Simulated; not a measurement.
W2C:
```cif
data_CW2
_chemical_formula_sum 'C1 W2'
_space_group_name_H-M_alt 'P 1'
_space_group_IT_number 1
_cell_length_a 3.02002
_cell_length_b 3.02002
_cell_length_c 4.61361
_cell_angle_alpha 90.000
_cell_angle_beta 90.000
_cell_angle_gamma 120.000
loop_
_space_group_symop_operation_xyz
  'x, y, z'
loop_
_atom_site_label
_atom_site_type_symbol
_atom_site_fract_x
_atom_site_fract_y
_atom_site_fract_z
_atom_site_occupancy
C1 C 0.00000 0.00000 0.00000 1
W1 W 0.33333 0.66667 0.25414 1
W2 W 0.66667 0.33333 0.74586 1
```

Relaxed with plane-wave PAW LDA. Indices refer to the conventional cell of P-3m1, a = 3.0200 Å, b = 3.0200 Å, c = 4.6136 Å, α = 90.00°, β = 90.00°, γ = 120.00°.

**Question.** Simulate the powder diffraction pattern (Co Kα, λ = 1.79026 Å; lines above 1 %) up to 2θ = 90°.

**Answer.** Simulated powder pattern, Co Kα, λ = 1.79026 Å (kinematic, ideal powder, no thermal factors, no anomalous dispersion; the 30 strongest lines at most, above 1 %, up to 2θ = 90°):

```json
[
 {"2θ (°)": "40.03", "d (Å)": "2.615", "I/Imax (%)": "22", "hkl": "(1 0 -1 0)"},
 {"2θ (°)": "45.67", "d (Å)": "2.307", "I/Imax (%)": "22", "hkl": "(0002)"},
 {"2θ (°)": "46.33", "d (Å)": "2.275", "I/Imax (%)": "100", "hkl": "(0 1 -1 1)+(1 0 -1 1)"},
 {"2θ (°)": "62.32", "d (Å)": "1.730", "I/Imax (%)": "16", "hkl": "(1 0 -1 2)+(0 1 -1 2)"},
 {"2θ (°)": "72.71", "d (Å)": "1.510", "I/Imax (%)": "20", "hkl": "(1 1 -2 0)"},
 {"2θ (°)": "84.94", "d (Å)": "1.326", "I/Imax (%)": "20", "hkl": "(0 1 -1 3)+(1 0 -1 3)"},
 {"2θ (°)": "86.39", "d (Å)": "1.308", "I/Imax (%)": "2.9", "hkl": "(2 0 -2 0)"}
]
```

The LDA relaxation kept the symmetry of its start; of distortions, only those at the zone centre were tested. The run is not spin-polarised. Spin–orbit coupling is left out wherever it is not named.

Potentials: the later of the program's two PAW sets.
